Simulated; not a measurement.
Given:

TeMo:
```
CELL_PARAMETERS angstrom
      0.00000     2.78294     2.78294
      2.78294     0.00000     2.78294
      2.78294     2.78294     0.00000
ATOMIC_POSITIONS crystal
  Mo 0.00000 0.00000 0.00000
  Te 0.50000 0.50000 0.50000
```

This is the PBE-relaxed structure.

Problem. All from plane-wave PAW PBE, unless another level is named. Estimate the electronic character.

Solution. metallic (no gap).

Problem. Predict the density of states at the Fermi level.

Solution. 1.4 states/eV per atom (mean over ±0.08 eV).

Problem. What about the formation energy from the elements (no fitted shifts)?

Solution. 0.91 eV/atom.

Problem. What about the gap with spin–orbit coupling?

Solution. none (metallic).

Space group Fm-3m (rock salt). The start of the workflow was typed in or built on a structure type; neither database checked (COD, Materials Project) lists it. Whether it is the stable phase at ambient conditions was not checked. Symmetry was held in the PBE relaxation; its stability against distortions is not shown here. No spin polarisation was allowed. Its formation energy is positive at this level, so the cell may be metastable or incomplete. The references are the lowest solids computed at this level, not always the standard phases. Spin–orbit coupling is left out wherever it is not named.

Potentials: the earlier of the program's two PAW sets.
